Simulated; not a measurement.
Si:
```cif
data_Si16
_chemical_formula_sum 'Si16'
_space_group_name_H-M_alt 'Ia-3'
_space_group_IT_number 206
_space_group_name_Hall '-I 2b 2c 3'
_cell_length_a 6.60307
_cell_length_b 6.60307
_cell_length_c 6.60307
_cell_angle_alpha 90.000
_cell_angle_beta 90.000
_cell_angle_gamma 90.000
loop_
_atom_site_label
_atom_site_type_symbol
_atom_site_symmetry_multiplicity
_atom_site_Wyckoff_symbol
_atom_site_fract_x
_atom_site_fract_y
_atom_site_fract_z
_atom_site_occupancy
Si1 Si 16 c 0.10215 0.10215 0.10215 1
```
(The calculation used a cell of 8 atoms; values per cell refer to that cell.)

Relaxed with PBEsol.

**Question.** Decompose the optical modes at the zone centre into irreducible representations, and say which are infrared and Raman allowed.

**Answer.** Point group m-3: Γ_opt = Ag + Au + Eg + Eu + 3Tg + 2Tu. Infrared: Tu. Raman: Ag, Eg, Tg.

**Question.** Assign frequencies (DFPT, the unnamed program at the PBEsol level (PAW)).

**Answer.** Tg 149, Tu 150, Au 152, Tg 369, Ag 377, Tu 399, Tg 413, Eu 455, Eg 456 cm⁻¹.

The workflow started from an entry of the Crystallography Open Database (COD), which files this formula under 3 space groups. It is not the phase usual at ambient conditions (space group No. 227). The cell was relaxed with PBEsol under the symmetry of its start; its stability against distortions is not shown here. As this level gives no gap, phonon frequencies hold no LO–TO term and depend on the k-mesh and smearing (Fermi–Dirac, 0.1 eV here).

Potentials: the earlier of the program's two PAW sets. The files were generated under PBE; for other functionals the program regenerates the frozen cores, and for LDA and PBEsol the local potential too.
